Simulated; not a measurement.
# CsCl-type ScAu

**What was measured.** A cell as deposited of cubic ScAu (space group Pm-3m), temperature not stated, from the Crystallography Open Database (1962), has a = 3.370 Å and 19.14 Å³/atom.

Method: PBEsol, scalar-relativistic; no spin polarisation; PAW, 420 eV, 10×10×10 k-mesh, Gaussian smearing of 0.05 eV. The datasets are the program's generated set soft_2.

```yaml
crystal:
  lattice:
    - [3.35759, 0.00000, 0.00000]
    - [0.00000, 3.35759, 0.00000]
    - [0.00000, 0.00000, 3.35759]
  atoms:
    - { symbol: Sc, position: [0.00000, 0.00000, 0.00000] }
    - { symbol: Au, position: [0.50000, 0.50000, 0.50000] }
```

The start was a prototype's sites filled with these elements; the Crystallography Open Database holds the compound in this structure.

The cell above was scaled in volume, its shape and atoms being fixed by the lattice's symmetry. Energies are counted from the cell above.

The cell is relaxed to zero pressure at this level.

| V (Å³/atom) | ΔE (meV/atom) | P from the stress (GPa) |
| --- | --- | --- |
| 18.169 | 11.72 | 5.18 |
| 18.547 | 2.82 | 2.45 |
| 18.926 | 0.00 | 0.00 |
| 19.304 | 2.64 | -2.20 |
| 19.683 | 10.21 | -4.18 |

Question: Do the energies and the pressures agree? Compare −ΔE/ΔV between neighbouring points (1 meV/Å³ = 0.1602 GPa) with the mean of their pressures.

Answer: 
```csv
interval (Å³/atom),−ΔE/ΔV (GPa),mean P (GPa)
18.17 to 18.55,3.8,3.8
18.55 to 18.93,1.2,1.2
18.93 to 19.30,-1.1,-1.1
19.30 to 19.68,-3.2,-3.2
```
They differ by 0.05 GPa at most.

Question: What do the two routes give for V0, B0 and B0′?

Answer: A third-order Birch–Murnaghan fit of the energies: V0 = 18.93 Å³/atom, B0 = 116 GPa, B0′ = 4.3. A polynomial of P in ln V, with B = −dP/d ln V at P = 0: V0 = 18.93 Å³/atom, B0 = 116 GPa, B0′ = 4.4.

B0·V0 = 115.6 GPa × 18.93 Å³ = 13.66 eV/atom sets the scale: near the minimum ΔE ≈ ½ B0 V0 x², with x = V/V0 − 1, and a pressure of 1.2 GPa squeezes the volume by about 1 %. At the ends of the curve: x = −4.0 % predicts 10.9 meV/atom and the run gives 11.7; x = +4.0 % predicts 10.9 meV/atom and the run gives 10.2. The lopsidedness is anharmonic: atoms resist being pushed together more than being pulled apart.

**Against experiment.** PBEsol gives 3.358 Å and 18.93 Å³/atom, −1.1 % in volume (−0.4 % in length) from the database's cell. PBEsol was built to cure PBE's overestimate of volumes, and the static lattice lacks thermal expansion.

No spin–orbit coupling, a notable omission for heavy elements. The run is a metal.

Time and hardware: 5 of the runs behind this (PBEsol single point; inputs of 2 atoms) took 1.3 to 4.3 s of wall time each (median 1.3 s), on 4 threads (processor not recorded). The program was a development build.
